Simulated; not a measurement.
Cs (fcc (Cu type)) was relaxed and computed twice (plane waves, PAW), once with LDA and once with r²SCAN.

```
                                        run 1                                                                      run 2
----  ---------------------------------------  -------------------------------------------------------------------------
cell  a = b = c = 7.912 Å, α = β = γ = 90.00°  a = 7.294 Å, b = 7.294 Å, c = 7.294 Å, α = 90.00°, β = 90.00°, γ = 90.00°
```

Q: Which run used which functional?

A: Run 1 is r²SCAN, run 2 is LDA.

Not the usual ambient phase: Cs, fcc (Cu type). All cells were relaxed under the symmetry of their starts (and spin orders); stability against distortions was not tested throughout. Spin–orbit coupling is left out wherever it is not named.

Potentials: the later of the program's two PAW sets.

The program is a plane-wave DFT code.
